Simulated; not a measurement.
ScSi:
```cif
data_Sc4Si4
_chemical_formula_sum 'Sc4 Si4'
_space_group_name_H-M_alt 'Cmcm'
_space_group_IT_number 63
_space_group_name_Hall '-C 2c 2'
_cell_length_a 3.99665
_cell_length_b 9.91053
_cell_length_c 3.66591
_cell_angle_alpha 90.000
_cell_angle_beta 90.000
_cell_angle_gamma 90.000
loop_
_atom_site_label
_atom_site_type_symbol
_atom_site_symmetry_multiplicity
_atom_site_Wyckoff_symbol
_atom_site_fract_x
_atom_site_fract_y
_atom_site_fract_z
_atom_site_occupancy
Sc1 Sc 4 c 0.00000 0.13915 0.75000 1
Si1 Si 4 c 0.00000 0.58140 0.25000 1
```
(The calculation used a cell of 4 atoms; values per cell refer to that cell.)

Relaxed with PBE.

Which orbitals make up the states near the Fermi level in plane-wave PAW PBE?

Within 0.5 eV of the Fermi level: Sc 3d 76 %, Si 3p 16 %, outside the projected shells 5 %. Projections are on Löwdin-orthogonalised atomic valence shells; empty p or d shells of many metals are not among them.

Tabulate the density of states.

States/eV per cell of 4 atoms, in 0.25 eV bins, energy from the Fermi level.

| E (eV) | total | Sc 3d | Si 3p | Si 3s |
|---|---|---|---|---|
| -7.85 | 0.36 | 0.04 | 0.09 | 0.20 |
| -7.60 | 0.60 | 0.09 | 0.14 | 0.34 |
| -7.35 | 0.44 | 0.06 | 0.11 | 0.26 |
| -7.10 | 0.55 | 0.07 | 0.13 | 0.30 |
| -6.85 | 0.74 | 0.09 | 0.18 | 0.37 |
| -6.60 | 1.09 | 0.13 | 0.24 | 0.56 |
| -6.35 | 1.16 | 0.16 | 0.26 | 0.59 |
| -6.10 | 1.14 | 0.20 | 0.26 | 0.57 |
| -5.85 | 1.25 | 0.22 | 0.33 | 0.58 |
| -5.60 | 0.52 | 0.08 | 0.15 | 0.24 |
| -5.35 | 0.11 | 0.02 | 0.04 | 0.05 |
| -5.10 | 0.12 | 0.01 | 0.08 | 0.00 |
| -4.85 | 0.48 | 0.05 | 0.31 | 0.03 |
| -4.60 | 0.91 | 0.10 | 0.58 | 0.07 |
| -4.35 | 1.30 | 0.15 | 0.86 | 0.09 |
| -4.10 | 1.59 | 0.20 | 1.09 | 0.07 |
| -3.85 | 1.48 | 0.23 | 0.99 | 0.09 |
| -3.60 | 1.64 | 0.28 | 1.09 | 0.10 |
| -3.35 | 2.20 | 0.38 | 1.51 | 0.12 |
| -3.10 | 1.82 | 0.36 | 1.20 | 0.10 |
| -2.85 | 1.83 | 0.40 | 1.17 | 0.10 |
| -2.60 | 2.72 | 0.61 | 1.78 | 0.12 |
| -2.35 | 3.40 | 0.84 | 2.22 | 0.12 |
| -2.10 | 4.45 | 1.27 | 2.88 | 0.09 |
| -1.85 | 3.06 | 1.15 | 1.74 | 0.07 |
| -1.60 | 1.58 | 0.73 | 0.79 | 0.02 |
| -1.35 | 1.06 | 0.56 | 0.45 | 0.01 |
| -1.10 | 1.30 | 0.78 | 0.43 | 0.02 |
| -0.85 | 2.44 | 1.64 | 0.58 | 0.03 |
| -0.60 | 2.53 | 1.74 | 0.57 | 0.03 |
| -0.35 | 2.19 | 1.58 | 0.43 | 0.02 |
| -0.10 | 2.09 | 1.58 | 0.35 | 0.01 |
| 0.15 | 2.24 | 1.76 | 0.31 | 0.01 |
| 0.40 | 2.09 | 1.69 | 0.24 | 0.01 |
| 0.65 | 2.25 | 1.84 | 0.19 | 0.02 |
| 0.90 | 1.66 | 1.36 | 0.16 | 0.02 |
| 1.15 | 2.21 | 1.79 | 0.22 | 0.04 |
| 1.40 | 2.95 | 2.35 | 0.32 | 0.05 |
| 1.65 | 3.38 | 2.74 | 0.32 | 0.06 |
| 1.90 | 3.58 | 2.93 | 0.31 | 0.06 |
| 2.15 | 4.58 | 3.79 | 0.34 | 0.10 |
| 2.40 | 5.09 | 4.15 | 0.31 | 0.15 |
| 2.65 | 5.09 | 4.26 | 0.31 | 0.15 |
| 2.90 | 5.13 | 4.11 | 0.41 | 0.29 |
| 3.15 | 5.46 | 4.20 | 0.48 | 0.45 |

The workflow started from a Materials Project entry (that database holds measured and hypothetical structures alike); the Crystallography Open Database copy checked does not list it. Whether it is the stable phase at ambient conditions was not checked. The PBE relaxation kept the symmetry of its start; of distortions, only those at the zone centre were tested. No spin polarisation was allowed.

Potentials: the later of the program's two PAW sets.
